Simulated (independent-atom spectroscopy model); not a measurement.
Simulated characterisation of CaAsPt

Density 7.988 g/cm³ (from a DFT-relaxed cell); formula mass 310 g/mol; mass fractions Ca 12.9 %, As 24.2 %, Pt 62.9 %.

**X-ray fluorescence.** Simulated primary fluorescence of a thick homogeneous sample (Sherman equation, xraylib cascade cross sections); no secondary enhancement or detector response. Only a fixed set of main lines is modelled (Kα, Kβ; from Sc Lℓ, Lη, Lα, Lβ1-4,6,15, Lγ1-3; from Gd Mα and Mβ, which are rough), and Siegbahn partners within 80 eV are merged at their weighted mean. Lines under 1 keV or 0.3 % are left out.

Conditions: 17.479 keV photons, incidence 45°, take-off 45° from the surface.

```csv
energy (keV),assignment,relative intensity,depth (μm)
2.050,"Pt Mα1,2",1.8,0.59
2.127,Pt Mβ,0.94,0.61
3.690,"Ca Kα1,2",0.74,0.81
8.266,Pt Lℓ,3.9,3.7
9.362,Pt Lα2,9.6,4.5
9.443,Pt Lα1,85.9,4.6
9.975,Pt Lη,1.6,4.9
10.532,"As Kα1,2",100.0,5.3
10.840,Pt Lβ6,1.4,5.5
10.854,Pt Lβ4,6.2,5.5
11.071,Pt Lβ1,67.5,5.6
11.235,Pt Lβ3,7.6,5.7
11.248,"Pt Lβ2,15",22.1,5.7
11.724,"As Kβ1,3",11.2,4.1
11.864,As Kβ2,0.42,4.1
12.942,Pt Lγ1,9.6,4.1
13.273,Pt Lγ2,1.2,4.2
13.361,Pt Lγ3,1.3,3.7
```

The depth is the 1/e sampling depth of each line in this geometry.

**Core-loss edges.** Simulated for a thin specimen: atoms × partial cross section (first Born approximation, Dirac-Hartree-Slater continuum), single scattering, no white lines or giant resonances. Listed are K, p, d and f edges from 35 to 3200 eV; where a pair is split by more than 0.35 of the window only the lower edge is given, and overlap of windows is ignored.

Conditions: 80 keV beam, collection semi-angle 20 mrad, window 50 eV.

| edge (eV) | assignment | relative intensity | cross section (b) |
| --- | --- | --- | --- |
| 42 | As M4,5 | 100.0 | 161000 |
| 52 | Pt O2,3 | 82.7 | 133000 |
| 71 | Pt N6,7 | 13.2 | 21300 |
| 141 | As M2,3 | 5.5 | 8840 |
| 315 | Pt N4,5 | 1.3 | 2040 |
| 346 | Ca L2,3 | 7.1 | 11400 |
| 519 | Pt N3 | 0.39 | 624 |
| 1324 | As L3 | 0.15 | 240 |
| 2122 | Pt M5 | 0.031 | 49.4 |

**Electron mean free paths.** Calculated: TPP-2M for λ, Dirac partial waves of free atoms for elastic scattering, and the effective attenuation length L = λ(1 − 0.738 ω), ω being the single-scattering albedo. The TPP-2M gap parameter is set to 0, which shortens the paths if the solid is an insulator. Both formulas are extrapolated above 2 keV.

TPP-2M valence count per formula unit: 17; free-electron plasmon energy 19.1 eV.

```
energy (eV)  inelastic λ (nm)  elastic (nm)  transport (nm)  albedo  attenuation length (nm)
        101             0.506         0.285           0.981   0.340                    0.379
        500              1.16         0.663            2.73   0.299                    0.907
        700              1.47         0.800            3.59   0.291                     1.16
       1000              1.92         0.971            5.04   0.276                     1.53
       1200              2.20          1.07            6.15   0.263                     1.77
       3260              4.84          1.91            20.8   0.189                     4.16
       8000              10.2          3.35            73.4   0.122                     9.25
      10000              12.3          3.87             101   0.108                     11.3
```

**Photoelectron survey.** Simulated survey. Each area is atoms × Dirac-Hartree-Slater cross section × dipole angular factor (unpolarised light) × TPP-2M mean free path, with flat transmission and tabulated elemental binding energies, so there are no chemical shifts. The TPP-2M gap parameter is set to 0, which shortens the paths if the solid is an insulator. Listed are full shells bound by more than 14 eV, with kinetic energy above 150 eV and area above 1 % of the strongest (a doublet is listed only if both partners pass the cuts on binding and kinetic energy, and then whole if its stronger partner passes 1 %); Auger lines and the 2s levels of N, O and F are left out, and shallow levels are bands in real solids.

Conditions: photon energy 1486.7 eV, 54.7° between source and analyser.

```csv
binding energy (eV),assignment,relative intensity
25.4,Ca 3p,5.2
41.7,As 3d,18.6
44.3,Ca 3s,3.6
51.7,Pt 5p3/2,10.7
65.3,Pt 5p1/2,4.5
71.2,Pt 4f7/2,87.2
74.5,Pt 4f5/2,68.5
101.7,Pt 5s,4.6
141.2,As 3p3/2,26.3
146.2,As 3p1/2,13.6
204.7,As 3s,12.6
314.6,Pt 4d5/2,100.0
331.6,Pt 4d3/2,67.9
346.2,Ca 2p3/2,28.4
349.7,Ca 2p1/2,14.6
438.4,Ca 2s,21.2
519.4,Pt 4p3/2,44.4
609.1,Pt 4p1/2,15.3
725.4,Pt 4s,12.5
```
